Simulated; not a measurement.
BaBrF in space group P4/nmm (No. 129; Ba on 2c, Br on 2c, F on 2a) under volume change, the unnamed program at the r²SCAN level (PAW), shape and atoms relaxed at each volume.

| V (Å³/atom) | E − E(relaxed) (meV/atom) | P (GPa) | gap on the k-mesh (eV) |
|---|---|---|---|
| 23.206 | 32.3 | 4.97 | 5.24 |
| 23.971 | 13.5 | 3.01 | 5.30 |
| 24.736 | [?] | [?] | [?] |
| 25.501 | 0.0 | 0.00 | 5.41 |
| 26.266 | 2.8 | -1.12 | 5.45 |
| 27.031 | 10.3 | -1.98 | 5.49 |
| 27.796 | [?] | [?] | [?] |

**Question.** Some entries are withheld; supply them.

**Answer.** 
- 27.796, E − E(relaxed) (meV/atom): 21.3
- 27.796, P (GPa): -2.58
- 27.796, gap on the k-mesh (eV): 5.51
- 24.736, E − E(relaxed) (meV/atom): 3.2
- 24.736, P (GPa): 1.36
- 24.736, gap on the k-mesh (eV): 5.36

**Question.** What does a third-order Birch–Murnaghan fit give for V₀, B₀ and B′?

**Answer.** V₀ = 25.50 Å³/atom, B₀ = 39.8 GPa, B′ = 6.1.

**Question.** How does the gap respond to pressure near equilibrium?

**Answer.** dE_g/d ln V ≈ 1.5 eV, so dE_g/dP = −(dE_g/d ln V)/B₀ ≈ -37 meV/GPa (for the gap sampled on this mesh).

The first step of the workflow began from a Materials Project structure, measured or hypothetical; the Crystallography Open Database files this formula in space group No. 129, but the cells were not matched. Whether it is the stable phase at ambient conditions was not checked. Symmetry was held in the r²SCAN relaxation; its stability against distortions is not shown here. Spin–orbit coupling is left out wherever it is not named.

Potentials: the later of the program's two PAW sets.
